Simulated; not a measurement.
YC:
```
YC
1.0
    0.00000     2.51624     2.51624
    2.51624     0.00000     2.51624
    2.51624     2.51624     0.00000
C Y
1 1
Direct
  0.00000   0.00000   0.00000
  0.50000   0.50000   0.50000
```

Relaxed with PBEsol. Special points in fractions of this cell's reciprocal vectors: Γ (0.000, 0.000, 0.000); X (0.500, 0.000, 0.500); U (0.625, 0.250, 0.625); K (0.375, 0.375, 0.750); L (0.500, 0.500, 0.500); W (0.500, 0.250, 0.750).

Problem. List the band energies nearest the Fermi level at these points for DFT-PBEsol with PAW potentials.

Solution. In eV from the Fermi level; about four levels below and three above (degenerate sets whole), none deeper than 8.9 eV; points with the same levels are listed once.

| k | below | above |
|---|---|---|
| Γ | – | 1.62 1.62 1.62 |
| X | -8.54 -0.65 | 0.57 0.97 0.97 |
| U | -8.05 -1.26 -0.73 -0.08 | 3.09 6.93 7.08 |
| L | -7.11 -3.26 -1.07 -1.07 | 6.62 6.62 6.63 |
| W | -8.00 -1.01 -0.67 -0.67 | 4.72 4.72 7.92 |

Space group Fm-3m (rock salt). The start of the workflow was typed in or built on a structure type; the Crystallography Open Database copy checked does not list it. Its standing as an ambient phase is unchecked. The cell was relaxed with PBEsol under the symmetry of its start; of distortions, only those at the zone centre were tested. The run is not spin-polarised. Spin–orbit coupling is left out wherever it is not named.

Potentials: the earlier of the program's two PAW sets. The files were generated under PBE; for other functionals the program regenerates the frozen cores, and for LDA and PBEsol the local potential too.
